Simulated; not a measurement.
SiGe3 in space group P-4m2 (No. 115; Si on 1a, Ge on 2g, Ge on 1c) at seven volumes, DFT-PBEsol with PAW potentials, shape and atoms relaxed at each. One row is withheld.

```tsv
V (Å³/atom)	P (GPa)
20.025	8.75
20.685	5.34
21.345	2.44
22.005	0.00
22.666	?
23.326	-3.80
23.986	-5.14
```

Fit the shown pressures and predict the withheld one.

Third-order Birch–Murnaghan: P = (3/2)B₀(x^(7/2) − x^(5/2))[1 + (3/4)(B′ − 4)(x − 1)] with x = (V₀/V)^(2/3). Least squares on the six rows gives V₀ = 22.006 Å³/atom, B₀ = 73.97 GPa, B′ = 4.83. At V = 22.666, x = 0.9805 and P = -2.04 GPa. The run itself gave -2.06 GPa.

The start of the workflow was typed in or built on a structure type; neither database checked (COD, Materials Project) lists it. Whether it is the stable phase at ambient conditions was not checked. The cell was relaxed with PBEsol under the symmetry of its start; whether a distortion lowers the energy is not shown.

Potentials: the later of the program's two PAW sets.
